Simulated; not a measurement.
Starting cell, HgS (cinnabar type, space group P3_221):

```yaml
crystal:
  lattice:
    - [4.46492, 0.00000, 0.00000]
    - [-2.23246, 3.86673, 0.00000]
    - [0.00000, 0.00000, 9.75823]
  atoms:
    - { symbol: Hg, position: [0.76921, 0.00000, 0.66667] }
    - { symbol: Hg, position: [0.00000, 0.76921, 0.33333] }
    - { symbol: Hg, position: [0.23079, 0.23079, 0.00000] }
    - { symbol: S, position: [0.44688, 0.00000, 0.16667] }
    - { symbol: S, position: [0.00000, 0.44688, 0.83333] }
    - { symbol: S, position: [0.55312, 0.55312, 0.50000] }
```

In this cell atom 3 (Hg, nearest neighbour S at 2.373 Å; its periodic images, 4.5 Å or more away, move with it) is moved by s along Cartesian [110], unit vector (0.707, 0.707, 0.000); all other atoms and the cell stay fixed.

The numbers are results of PBE (plane waves to 420 eV, PAW, scalar-relativistic), not measurements. k mesh 7×7×3 (Γ-centred), Fermi-Dirac smearing 0.05 eV. The energy includes the smearing's −TS. HgS was relaxed with its symmetry unable to fall. Spin-orbit coupling is left out, though Hg is heavy. The relaxed volume of HgS is well above the measured one; the method has no dispersion term. The zero of ΔE is the undisplaced structure.

**Question.** Predict the ΔE (meV/cell) at s (Å) = -0.470, -0.376, -0.282, -0.094, 0.094, 0.188, 0.282, 0.470.

**Answer.** 
| s (Å) | ΔE (meV/cell) |
|---|---|
| -0.470 | 229.3 |
| -0.376 | 151.4 |
| -0.282 | 87.1 |
| -0.094 | 9.8 |
| 0.094 | 9.6 |
| 0.188 | 37.3 |
| 0.282 | 80.6 |
| 0.470 | 200.6 |

(A displaced cell: forces are minus the slopes of the energy, force constants its curvatures, and phonons follow from these.)
